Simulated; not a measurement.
## Sr4GeN4: a ladder of calculations

Cell of run 1: a Materials Project structure (computed, not necessarily an observed phase), taken as it stands.

Space group P-1 (No. 2); a = 6.7666, b = 6.8868, c = 8.5764 Å, α = 82.30°, β = 74.16°, γ = 60.71°.

| site | Wyckoff | site symmetry | x | y | z |
| --- | --- | --- | --- | --- | --- |
| Sr1 | 2i | 1 | 0.3825 | 0.2053 | 0.8668 |
| Sr3 | 2i | 1 | 0.7627 | 0.2741 | 0.0562 |
| Sr5 | 2i | 1 | 0.4643 | 0.2735 | 0.4434 |
| Sr7 | 2i | 1 | 0.0877 | 0.7930 | 0.3671 |
| Ge | 2i | 1 | 0.1242 | 0.2521 | 0.2501 |
| N11 | 2i | 1 | 0.2768 | 0.0397 | 0.4084 |
| N13 | 2i | 1 | 0.1823 | 0.0399 | 0.0922 |
| N15 | 2i | 1 | 0.2888 | 0.4197 | 0.1600 |
| N17 | 2i | 1 | 0.2072 | 0.5771 | 0.6604 |

One atom of each set is listed.

Relaxed positions (PBE, cell held):

Sr1 (0.3829, 0.2052, 0.8670)
Sr3 (0.7631, 0.2738, 0.0561)
Sr5 (0.4639, 0.2733, 0.4435)
Sr7 (0.0877, 0.7934, 0.3673)
Ge (0.1243, 0.2519, 0.2500)
N11 (0.2769, 0.0396, 0.4086)
N13 (0.1825, 0.0398, 0.0919)
N15 (0.2889, 0.4199, 0.1600)
N17 (0.2073, 0.5773, 0.6603)

All runs are DFT with the program (plane waves and PAW, scalar-relativistic unless spin–orbit coupling is named, Γ-centred meshes, Fermi–Dirac smearing where given) in this cell.

Run 1: PBE, atoms as given; 420 eV, 5×5×4 k-points, smearing 0.02 eV.
Run 2: PBE, atoms relaxed; 420 eV, 5×5×4 k-points, smearing 0.02 eV.
Run 3: r2SCAN, at the relaxed atoms; 500 eV, 5×5×4 k-points, smearing 0.02 eV.

Q: What does each run give, and what moves the gradients most?

A: 

```json
{"run": "1", "Sr1 V_zz (η)": "9.87 (0.67)", "Sr3 V_zz (η)": "7.36 (0.80)", "Sr5 V_zz (η)": "7.25 (0.77)", "Sr7 V_zz (η)": "9.85 (0.68)", "N15 V_zz (η)": "3.43 (0.07)"}
{"run": "2", "Sr1 V_zz (η)": "9.82 (0.67)", "Sr3 V_zz (η)": "7.40 (0.80)", "Sr5 V_zz (η)": "7.28 (0.76)", "Sr7 V_zz (η)": "9.80 (0.69)", "N15 V_zz (η)": "3.45 (0.07)"}
{"run": "3", "Sr1 V_zz (η)": "10.22 (0.67)", "Sr3 V_zz (η)": "7.74 (0.79)", "Sr5 V_zz (η)": "7.61 (0.76)", "Sr7 V_zz (η)": "10.20 (0.69)", "N15 V_zz (η)": "3.60 (0.07)"}
```

V_zz in 10²¹ V/m²; 5 of the 9 sets of like atoms are followed. Against run 1, the gradient tensors on these sites move by at most 0.08 in run 2 (Sr7), 0.37 in run 3 (Sr3). Taken one at a time, the functional (r2SCAN with its higher cutoff) moves the tensors on these sites by up to 0.43 (largest principal value of the change, on Sr1), the positions of the atoms (as given or relaxed) by 0.08 (Sr7).

Without spin–orbit coupling (the program notes it for Sr) the gradients can shift by some per cent, and by up to a factor of two, as the program warns. Without spin–orbit coupling (the program notes it for Sr) the gradients can shift by some per cent, and by up to a factor of two, as the program warns. In run 3 the atoms aren't at the calculated equilibrium (largest force 0.27 eV/Å).

Timing: 3 timed runs behind this (inputs of 18 atoms) needed 2.6 to 5.3 min of wall time each, on 2 threads of Arm Neoverse N1. Launch command: `dft run input.yaml --threads 2 --pin off --max-ram 5120MiB --backend cpu --events-out ev --progress --plain --runs-dir out`. The hosts were shared with other jobs. The program was a development build.
